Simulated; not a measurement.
# Data sheet: Al2O3 (DFT)

Al2O3:
```xyz
10
Lattice="4.9120 2.7649 0.0000 -4.9120 2.7649 0.0000 -3.0918 0.0000 4.7864" Properties=species:S:1:pos:R:3 pbc="T T T"
Al    -5.7037     3.1877     2.4765
Al    -4.1578     2.3421     0.0832
Al     0.8743     3.0728     2.3560
Al    -0.6716     2.4570     4.7492
O     -6.0537     3.5557     4.2347
O     -4.5078     1.9741     1.8415
O      0.9915     2.7854     4.1333
O      2.5374     2.7445     1.7401
O     -1.7241     3.6682     4.1505
O     -0.1782     1.8616     1.7573
```

Space group Cc (No. 9); conventional cell a = 9.8241 Å, b = 5.5298 Å, c = 5.6982 Å, α = 90.00°, β = 122.86°, γ = 90.00°.

Method: the unnamed program at the PBE level (PAW). Structure relaxed to zero pressure with the same functional. Other levels are named where they apply.

**Cell and energy**

Volume per atom: 13.00 Å³
Density: 2.60 g/cm³
Formation energy from the elements (no fitted shifts): -277 kJ/mol of atoms

**Electronic structure**

* **Band gap**: 3.92 eV (smallest direct gap 3.95 eV)
* **Valence-band maximum**: on the Γ–C line, 17 % of the way from Γ (k = 0.062, 0.062, 0.000 in fractions of the reciprocal vectors)
* **Conduction-band minimum**: at Γ
* **Electron effective mass**: 0.38, 0.46, 0.46 mₑ (principal values)
* **Hole effective mass**: 1.6, 2.2, 3.6 mₑ (principal values)

The start of the workflow was typed in or built on a structure type; neither database checked (COD, Materials Project) lists it. It is not the phase usual at ambient conditions (space group No. 167). The cell was relaxed with PBE under the symmetry of its start; whether a distortion lowers the energy is not shown. The references are the lowest solids computed at this level, not always the standard phases (solids in place of the gases).

Potentials: the earlier of the program's two PAW sets.
